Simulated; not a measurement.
A starting guess for CdGaO₃:

```yaml
crystal:
  lattice:
    - [3.87980, 0.00000, 0.00000]
    - [0.00000, 3.87980, 0.00000]
    - [0.00000, 0.00000, 4.28610]
  atoms:
    - { symbol: Ga, position: [0.50000, 0.50000, 0.58251] }
    - { symbol: Cd, position: [0.00000, 0.00000, 0.12359] }
    - { symbol: O, position: [0.00000, 0.50000, 0.49416] }
    - { symbol: O, position: [0.50000, 0.00000, 0.49416] }
    - { symbol: O, position: [0.50000, 0.50000, 0.99578] }
```

Problem. What pressure and largest force component does DFT-LDA with PAW potentials find here?

Solution. -14.6 GPa and 1.87 eV/Å.

Problem. Cell and atoms are relaxed under the start's symmetry. What changes?

Solution. The volume shrinks by 9.5 % and the energy changes by -223 meV/atom; space group P4mm. Structure at the end of this first relaxation, on a coarse k-mesh:
```yaml
crystal:
  lattice:
    - [3.39897, 0.00000, 0.00000]
    - [0.00000, 3.39897, 0.00000]
    - [0.00000, 0.00000, 5.05361]
  atoms:
    - { symbol: Ga, position: [0.50000, 0.50000, 0.62827] }
    - { symbol: Cd, position: [0.00000, 0.00000, 0.14540] }
    - { symbol: O, position: [0.00000, 0.50000, 0.46550] }
    - { symbol: O, position: [0.50000, 0.00000, 0.46550] }
    - { symbol: O, position: [0.50000, 0.50000, 0.98553] }
```

The start of the workflow was typed in or built on a structure type; neither database checked (COD, Materials Project) lists it. Its standing as an ambient phase is unchecked. The LDA relaxation kept the symmetry of its start; its stability against distortions is not shown here. No starting moments were set, though the cell has an odd number of electrons; a magnetic state was not tried.

Potentials: the later of the program's two PAW sets.
